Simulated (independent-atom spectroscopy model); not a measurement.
# TbFe₁₀Si₂: electron backscattering and penetration

Material: TbFe₁₀Si₂, density 7.783 g/cm³ (from a DFT-relaxed cell). Monte Carlo simulation with 6000 electron tracks, free-atom Dirac elastic cross sections and the Joy-Luo stopping power; no straggling, secondaries or channelling.

Beam tilt 30° from the normal.

```tsv
beam (keV)	backscatter coefficient	mean exit energy / beam energy	depth holding 99 % of tracks (nm)	median deposition depth (nm)	radius holding 90 % of exits (nm)
5	0.35	0.71	120	36	66
25	0.36	0.71	1600	490	980
30	0.36	0.72	2200	670	1300
```

Run: 1.6 s of CPU time on 1 thread of Intel(R) Xeon(R) Processor @ 2.60GHz (shared host), peak memory 0.87 GiB.
